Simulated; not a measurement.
LiF:
Space group P6₃mc (No. 186); a = b = 3.088 Å, c = 4.836 Å, α = β = 90.00°, γ = 120.00°

| atom | site | symmetry | x | y | z |
|---|---|---|---|---|---|
| Li | 2b | 3m. | 0.3333 | 0.6667 | 0.3812 |
| F | 2b | 3m. | 0.6667 | 0.3333 | 0.4938 |

Relaxed at zero pressure with DFT-HSE06 with PAW potentials.

Question: The volume is raised by 3 % and shape and atoms relax at that volume. What pressure results, and how do the axes share the change?

Answer: -1.6 GPa; a 0.9 %, b 0.9 %, c 1.3 %; the energy rises by 1 meV/atom.

Question: The gap sampled on the k-mesh is 9.96 eV before. And after?

Answer: 9.80 eV.

Question: Give the new structure.

Answer: 
Space group P6₃mc (No. 186); a = 3.115 Å, b = 3.115 Å, c = 4.897 Å, α = 90.00°, β = 90.00°, γ = 120.00°

```json
[
 {"atom": "Li", "site": "2b", "symmetry": "3m.", "x": "0.3333", "y": "0.6667", "z": "0.3806"},
 {"atom": "F", "site": "2b", "symmetry": "3m.", "x": "0.6667", "y": "0.3333", "z": "0.4944"}
]
```

The phase is kept; no other phase was compared at this pressure.

Space group P6_3mc (wurtzite). The first step of the workflow began from a Materials Project structure, measured or hypothetical; the Crystallography Open Database copy checked does not list it. It is not the phase usual at ambient conditions (space group No. 225). The cell was relaxed with HSE06 under the symmetry of its start; its stability against distortions is not shown here.

Potentials: the later of the program's two PAW sets.
